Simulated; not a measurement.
Rb3NaW2O8:
```cif
data_NaO8Rb3W2
_chemical_formula_sum 'Rb3 Na1 W2 O8'
_space_group_name_H-M_alt 'P-3m1'
_space_group_IT_number 164
_space_group_name_Hall '-P 3 2"'
_cell_length_a 6.14830
_cell_length_b 6.14830
_cell_length_c 7.90222
_cell_angle_alpha 90.000
_cell_angle_beta 90.000
_cell_angle_gamma 120.000
loop_
_atom_site_label
_atom_site_type_symbol
_atom_site_symmetry_multiplicity
_atom_site_Wyckoff_symbol
_atom_site_fract_x
_atom_site_fract_y
_atom_site_fract_z
_atom_site_occupancy
Rb1 Rb 1 b 0.00000 0.00000 0.50000 1
Rb2 Rb 2 d 0.66667 0.33333 0.15791 1
Na1 Na 1 a 0.00000 0.00000 0.00000 1
W1 W 2 d 0.33333 0.66667 0.27794 1
O1 O 6 i 0.17710 0.35420 0.19600 1
O2 O 2 d 0.66667 0.33333 0.49811 1
```

Relaxed at zero pressure with r²SCAN (plane waves, PAW).

**Question.** The volume is raised by 6 % and shape and atoms relax at that volume. What pressure results, and how do the axes share the change?

**Answer.** -1.4 GPa; a 2.2 %, b 2.2 %, c 1.6 %; the energy rises by 5 meV/atom.

**Question.** The gap sampled on the k-mesh is 5.58 eV before. And after?

**Answer.** 5.39 eV.

**Question.** Give the new structure.

**Answer.** 
Space group P-3m1 (No. 164); a = b = 6.2812 Å, c = 8.0256 Å, α = β = 90.00°, γ = 120.00°

| atom | site | symmetry | x | y | z |
|---|---|---|---|---|---|
| Rb | 1b | -3m. | 0.0000 | 0.0000 | 0.5000 |
| Rb | 2d | 3m. | 0.6667 | 0.3333 | 0.1653 |
| Na | 1a | -3m. | 0.0000 | 0.0000 | 0.0000 |
| W | 2d | 3m. | 0.3333 | 0.6667 | 0.2735 |
| O | 6i | .m. | 0.1798 | 0.3595 | 0.1941 |
| O | 2d | 3m. | 0.3333 | 0.6667 | 0.4942 |

The phase is kept; no other phase was compared at this pressure.

The workflow started from a Materials Project entry (that database holds measured and hypothetical structures alike); the Crystallography Open Database copy checked does not list it. Whether it is the stable phase at ambient conditions was not checked. The r²SCAN relaxation kept the symmetry of its start; its stability against distortions is not shown here. The run is not spin-polarised. No Hubbard U is applied. Spin–orbit coupling is left out wherever it is not named.

Potentials: the later of the program's two PAW sets.
